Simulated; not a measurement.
Monolayer Ag (flat triangular-type, P6/mmm in the vacuum cell, 1 atoms) under equal strain ε along x and y, atoms relaxed, PBE in a plane-wave PAW code. Strained cells keep size and symmetry, so buckling is not allowed; words on stability below refer to the unstrained layer.

| ε (%) | tension xx (N/m) |
|---|---|
| -4 | ? |
| -2 | -1.78 |
| 0 | -0.01 |
| 2 | 1.29 |
| 4 | 2.23 |

Fit the shown tensions and predict the withheld one.

A parabola gives σ = -0.03 + 77.0ε + (-519)ε² N/m, whose slope estimates C11 + C12. At ε = -0.04 that is -3.94 N/m. The run itself gave -4.16 N/m.

The layer was typed in or built on a layer type; whether it exists free-standing was not checked. It is flat by the symmetry kept. The PBE relaxation kept the symmetry of its start; its stability against distortions is not shown here. The run is not spin-polarised.

Potentials: the later of the program's two PAW sets.
